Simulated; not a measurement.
NaCl (CsCl type), relaxed and computed with several functionals (plane waves, PAW). Much of their spread follows the volume that each gives.

```tsv
functional	V (Å³/atom)	B₀ by P(V) fit (GPa)
PBEsol	20.48	28.6
r²SCAN	20.72	29.4
HSE06	21.11	?
LDA	19.12	34.9
```

Fit a straight line to ln B₀ against ln V and predict the withheld value.

Least squares on the 3 shown rows: ln B₀ = -2.40 × ln V + (10.630), with a scatter of 2 %. For HSE06 this gives 27.4. The run itself gave 27.1, within the scatter.

Not the usual ambient phase: NaCl, CsCl type. Unstable at this level: NaCl, CsCl type with PBEsol; NaCl, CsCl type with LDA. All cells were relaxed under the symmetry of their starts (and spin orders); stability against distortions was not tested throughout.

Potentials: the earlier of the program's two PAW sets. The files were generated under PBE; for other functionals the program regenerates the frozen cores, and for LDA and PBEsol the local potential too.

The program is a plane-wave DFT code.
